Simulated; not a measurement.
## Two states of Li2MnSnS4

```yaml
crystal:
  lattice:
    - [4.35612, 4.42136, 0.00000]
    - [4.35612, -4.42136, 0.00000]
    - [4.36279, 0.00000, -4.38876]
  atoms:
    - { symbol: Mn, position: [0.00540, 0.99460, 0.50000] }
    - { symbol: Sn, position: [0.25505, 0.74495, 0.00000] }
    - { symbol: Li, position: [0.79660, 0.20340, 0.00000] }
    - { symbol: Li, position: [0.53730, 0.46270, 0.50000] }
    - { symbol: S, position: [0.61560, 0.85020, 0.97410] }
    - { symbol: S, position: [0.14980, 0.38440, 0.02590] }
    - { symbol: S, position: [0.33350, 0.08030, 0.56180] }
    - { symbol: S, position: [0.91970, 0.66650, 0.43820] }
```

Level: r2SCAN; 500 eV; 4×4×4 Γ-centred mesh; fermi-dirac occupations (width 0.1 eV); the program, fixed geometry.

State A: no moments (no spin polarisation). State B: Mn1 up (collinear spin).

Compare the two self-consistent states.

State B is lower by 437.3 meV an atom at zero smearing; in free energy at this smearing B lies -426.8 meV an atom from A.

```tsv
state	free energy (meV/atom)	largest moment in a small sphere (μB)	net moment (μB/cell)	gap on mesh (eV)	pressure (GPa)	largest force (eV/Å)
A	426.8	0.00	0.00	metal	5.3	3.80
B	0.0	4.11	5.00	1.95	9.1	3.21
```

Origin: a known structure type with other elements, at an estimated volume, so it need not be a known compound. Caveats: no spin-orbit coupling, which can shift this gap by tenths of an eV; atoms or cell far from equilibrium; odd electron count without spin polarisation, so a magnetic state may lie lower; the Fermi level lies in a narrow band between gaps, which spin or distortion may split; the k mesh is coarse if the cell is a metal.

Timing: of two timed runs behind this (inputs of 8 atoms), the shorter took 60 s of wall time and the longer 4.5 min, on one thread (processor not recorded). The program was a development build.
